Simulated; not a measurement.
The start is a generated cell, VO2 built in the rutile structure type. The structure is fully relaxed (lattice and positions, P = 0) with PBEsol (plane waves to 420 eV, PAW, scalar-relativistic). The first steps use a coarse 5×5×8 k-mesh.

Initial structure:
```
VO2
1.0
    4.49942     0.00000     0.00000
    0.00000     4.49942     0.00000
    0.00000     0.00000     2.89765
V O
2 4
Direct
  0.00000   0.00000   0.00000
  0.50000   0.50000   0.50000
  0.30496   0.30496   0.00000
  0.80496   0.19504   0.50000
  0.19504   0.80496   0.50000
  0.69504   0.69504   0.00000
```
Spin-polarised start, with parallel moments on V.

By how much does the energy per atom fall from start to end?

0.02 eV/atom.

How do the shortest distances between atoms change?

The closest pairs of elements (up to four, under 3.6 Å), start → end: O–V 1.91 → 1.90 Å; O–O 2.48 → 2.58 Å; V–V 2.90 → 2.80 Å.

What band gap does the relaxed structure have at this level?

Zero (metallic).

What magnetic moments remain?

Net 0.33 μB/atom, ferromagnetic.

Give the final cell and atomic positions.


Space group P4₂/mnm (No. 136); a = b = 4.5374 Å, c = 2.8031 Å, α = β = γ = 90.00°

```tsv
atom	site	symmetry	x	y	z
V	2a	m.mm	0.0000	0.0000	0.0000
O	4f	m.2m	0.2990	0.2990	0.0000
```

The space group stays P4₂/mnm (No. 136) (the run could not lower it); the end is rutile type, with 6 atoms in the primitive magnetic cell. Final values are on a 10×10×17 k-mesh of the relaxed cell. Spin state reached: ferromagnetic (net 0.33 μB/atom), from parallel starting moments; other spin orders were not run from this start. No Hubbard U is applied.

The run could not lose the symmetry of its start, so the end can be a saddle point.

This is a high-temperature form of VO2; at low temperature it distorts.
